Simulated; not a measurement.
TiPt3 in space group P6_3/mmc (No. 194; Ti on 2a, Ti on 2c, Pt on 6g, Pt on 6h) at seven volumes, DFT-PBEsol with PAW potentials, shape and atoms relaxed at each. One row is withheld.

| V (Å³/atom) | P (GPa) |
|---|---|
| 13.491 | 31.65 |
| 13.936 | 19.17 |
| 14.381 | 8.73 |
| 14.826 | 0.00 |
| 15.270 | -7.29 |
| 15.715 | ? |
| 16.160 | -18.42 |

Fit the shown pressures and predict the withheld one.

Third-order Birch–Murnaghan: P = (3/2)B₀(x^(7/2) − x^(5/2))[1 + (3/4)(B′ − 4)(x − 1)] with x = (V₀/V)^(2/3). Least squares on the six rows gives V₀ = 14.826 Å³/atom, B₀ = 265.1 GPa, B′ = 4.98. At V = 15.715, x = 0.9619 and P = -13.36 GPa. The run itself gave -13.37 GPa.

The first step of the workflow began from a Materials Project structure, measured or hypothetical; the Crystallography Open Database copy checked does not list it. COD files the formula under space group No. 164, 221. Whether it is the stable phase at ambient conditions was not checked. Symmetry was held in the PBEsol relaxation; whether a distortion lowers the energy is not shown. The run is not spin-polarised. Scalar-relativistic: spin–orbit coupling is off unless named, which matters more the heavier the elements.

Potentials: the later of the program's two PAW sets.
